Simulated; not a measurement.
Values for one crystal, relaxed and computed with plane-wave PAW r²SCAN; other levels are named.

| Quantity | Result |
|---|---|
| Volume per atom | 15.78 Å³ |
| Electronic character | metallic (no gap) |
| Formation energy from the elements (no fitted shifts) | -1.11 eV/atom |
| Density of states at the Fermi level | 0.36 states/eV per atom (mean over ±0.08 eV) |

**Question.** Which compound is it?
A. GdP2Ru2, I4/mmm (Gd on 2a, P on 4e, Ru on 4d)
B. TbP, rock salt
C. RbBr3, I4/mmm (Rb on 2a, Br on 4d, Br on 2b)
D. GdGe, Cmcm (Gd on 4c, Ge on 4c)

**Answer.** A, GdP2Ru2, I4/mmm (Gd on 2a, P on 4e, Ru on 4d)

The first step of the workflow began from a Materials Project structure, measured or hypothetical; the Crystallography Open Database copy checked does not list it. Whether it is the stable phase at ambient conditions was not checked. The cell was relaxed with r²SCAN under the symmetry of its start; its stability against distortions is not shown here. The final state is ferromagnetic, the only order run, not a proven ground state. The 4f shell is in the valence, and the state reached may lie above the lowest one. Other orbital occupations within this spin state were not tried. No Hubbard U is applied. The references are the lowest solids computed at this level, not always the standard phases. Spin–orbit coupling is left out wherever it is not named.

Potentials: the later of the program's two PAW sets.
